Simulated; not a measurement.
Method: PBEsol, scalar-relativistic; no spin polarisation; PAW, 600 eV, Γ-centred 8×8×8 mesh, 0.05 eV Gaussian smearing. The datasets are the program's generated set soft_2.

The calculation on CuX, where X is one element, gave:

| Quantity | Value |
| --- | --- |
| Space group | F-43m (No. 216) |
| Conventional cell | a = 6.157 Å, b = 6.157 Å, c = 6.157 Å, α = 90.00°, β = 90.00°, γ = 90.00° |
| Volume | 29.17 Å³/atom |
| Band gap | zero (semimetal) |
| Density of states at the Fermi level | about 2e-05 states/(eV·atom) (so small a value isn't resolved on this mesh) |
| Formation energy from the elements (0 K, uncorrected) | 0.08 eV/atom (unstable against the elements) |
| Bulk modulus (Birch–Murnaghan) | 43 GPa |
| Pressure derivative B0′ | 5.1 |

Sites: Cu on 4c, X on 4a.

Question: Which element is X?
A. Fr
B. Bi
C. At

Answer: C. X is At, so the compound is CuAt.

The cell came from substitution into a structure type; whether the compound takes it is for experiment to say.

These numbers lack spin–orbit coupling. The cutoff lies a little under the one recommended for one of the datasets. At this volume the filled and empty bands only touch, so this is a zero-gap semimetal rather than a metal, and a semilocal functional can cause such a touching.

Time and hardware: 5 of the runs behind this (PBEsol single point; inputs of 2 atoms) needed 3.7 to 21 s of wall time each (median 4.2 s), on 4 threads of Arm Neoverse V1. Launch command: `dft run input.yaml --threads 4 --pin off --max-ram 4096MiB --backend cpu --events-out ev --progress --plain --runs-dir out`. The hosts were shared, and the program was a development build.
